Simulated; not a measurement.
**Question.** Each is relaxed and computed with plane-wave PAW r²SCAN. Which is the only one with a gap?
(A) GaAs, zinc blende
(B) TaSiAs, P4/nmm (Ta on 2c, Si on 2a, As on 2c)
(C) Ga2AsRh5, Pbam (Pearson symbol oP16)
(D) Ba3Cd2As4, C2/m (Pearson symbol mS18)

**Answer.** A, GaAs, zinc blende. GaAs: gap 0.96 eV (direct); Ga2AsRh5: metal; TaSiAs: metal; Ba3Cd2As4: metal. Standing as an ambient phase not checked: Ga2AsRh5, Pbam (Pearson symbol oP16); TaSiAs, P4/nmm (Ta on 2c, Si on 2a, As on 2c); Ba3Cd2As4, C2/m (Pearson symbol mS18). All cells were relaxed under the symmetry of their starts (and spin orders); stability against distortions was not tested throughout. Rows with no word on spin ran without spin polarisation. Spin–orbit coupling is left out wherever it is not named.

Potentials: the later of the program's two PAW sets.
